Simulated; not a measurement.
# Two-dimensional Ru, first-principles data

Ru:
```
Ru
1.0
    2.54002     0.00000     0.00000
   -1.27001     2.19973     0.00000
    0.00000     0.00000    26.00000
Ru
1
Direct
  0.00000   0.00000   0.50000
```
The run is spin-polarised; directions of the spins, atom by atom: ↑.
Free-standing layer in the xy plane with vacuum along z and no interaction between images.

Method: the unnamed program at the PBE level (PAW). Lattice and atoms are relaxed at this level; other levels are named.

**Structure**

```json
{
 "In-plane lattice": "a = 2.540 Å",
 "distance_between_the_outermost_nuclei": "0.00 Å"
}
```

**Electronic structure**

```json
{
  "electronic_character": "metallic",
  "work_function": "5.58 eV"
}
```

**Magnetism**

```json
{
  "magnetic_order": "ferromagnetic",
  "net_moment": "0.96 μB per atom"
}
```

Space group P6/mmm (flat triangular-type). The layer was typed in or built on a layer type; whether it exists free-standing was not checked. It is flat by the symmetry kept. The PBE relaxation kept the symmetry of its start; whether a distortion lowers the energy is not shown. Magnetic state: ferromagnetic, chosen from 2 collinear starts compared on coarse meshes (ties went to the first, and starts can fall back to one state), not a proven ground state.

Potentials: the later of the program's two PAW sets.
